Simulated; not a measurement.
**Putting Ca into MoS₂**

These are results of an electronic-structure code, DFT PBE+D3(BJ), scalar-relativistic, plane waves, PAW, not measurements.

Cutoff 420 eV; k points 12×12×12 on the computed 3-atom cell (Γ-centred); Gaussian smearing, width 0.10 eV; no spin polarisation for the host; each changed cell takes a mesh and smearing chosen by its own gap and starts from the host's moments or customary ones, or runs without spin. Cells and atoms are relaxed to the nearest stationary point that keeps the symmetry of their start (forces under 0.02 to 0.04 eV/Å, stress under 0.1 to 0.2 GPa); energies are at zero smearing, without zero-point or thermal terms.

Relaxed host (gap on the mesh 0 eV):

```
Mo S
1.0
     1.56739    0.90493    5.95237
    -1.56739    0.90493    5.95237
     0.00000   -1.80986    5.95237
Mo S
1 2
Direct
  0.00000 0.00000 0.00000
  0.75638 0.75638 0.75638
  0.24362 0.24362 0.24362
```

Cases: (1) 1 Ca in a 1×1×1 repeat of the cell, at (0.500 0.500 0.500) in fractions of that repeat, 2.27 Å from the nearest atom of the relaxed host.

The table gives the energy per Ca taken from Ca metal (negative: uptake is favourable), the mean voltage, the swelling and the final surroundings.

| case | formula | energy per Ca (eV) | mean voltage (V) | ΔV (%) | principal strains (%) | nearest host atoms of the first Ca | gap (eV) |
| --- | --- | --- | --- | --- | --- | --- | --- |
| 1 | CaMoS2 | -2.10 | 1.05 | +38.9 | +17.9 +17.9 -0.1 | 6 (S) from 2.71 Å | 0 |

Each ion keeps what symmetry its start has, so a lower place off a symmetric site can be missed, above all for H.

Voltages count 2 electrons per Ca and hold for the ions inside the host, not for its break-up into other phases.

Relaxed structure of case 1:

```xyz
4
Lattice="1.8478 1.0668 5.9468 -1.8478 1.0668 5.9468 0.0000 -2.1337 5.9468" Properties=species:S:1:pos:R:3 pbc="T T T"
Mo    1.8478    1.0668    5.9468
S     0.0000    0.0000   13.1950
S     0.0000    0.0000    4.6453
Ca    0.0000    0.0000    8.9202
```

In CaMoS2 a bond of the host changes by more than 0.6 Å or the volume by a third: the framework has rearranged or swollen or shrunk strongly, and the figure may no longer describe a topotactic step.

This form of MoS2, the host, isn't the compound's usual structure.

Cost: 2 runs of about 1.5 core-minutes in all, on Arm Neoverse V1 (shared hosts).